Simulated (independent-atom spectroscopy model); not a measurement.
## MgZn₂Bi₃O₈: microprobe k-ratios

Material: MgZn₂Bi₃O₈, density 7.173 g/cm³ (from a DFT-relaxed cell). Simulated microprobe data: single-scattering Monte Carlo (8000 tracks, Dirac elastic cross sections, Joy-Luo stopping), k-ratios against notional pure-element standards, absorption on the way out, no fluorescence or Coster-Kronig feeding. H to Be give no line. Absorption of lines under 1 keV comes from tables that are poor there, so their k-ratios are uncertain by tens of per cent; lines near an edge of the matrix are ill-defined too.

Beam 25 keV at normal incidence, take-off angle 52.5°.

```
 line  mass share (%)  k-ratio  k / mass fraction  escaping fraction  mean depth (nm)
Mg Kα             2.7   0.0106               0.40               0.25              600
Zn Kα            14.4    0.150               1.04               0.94              460
Bi Mα            68.9    0.617               0.90               0.66              570
 O Kα            14.1   0.0419               0.30               0.11              620
```

Run: 1.0 s of CPU time on 1 thread of Intel(R) Xeon(R) Processor @ 2.60GHz (shared host), peak memory 0.87 GiB. The time includes the standards where they had not yet been cached.
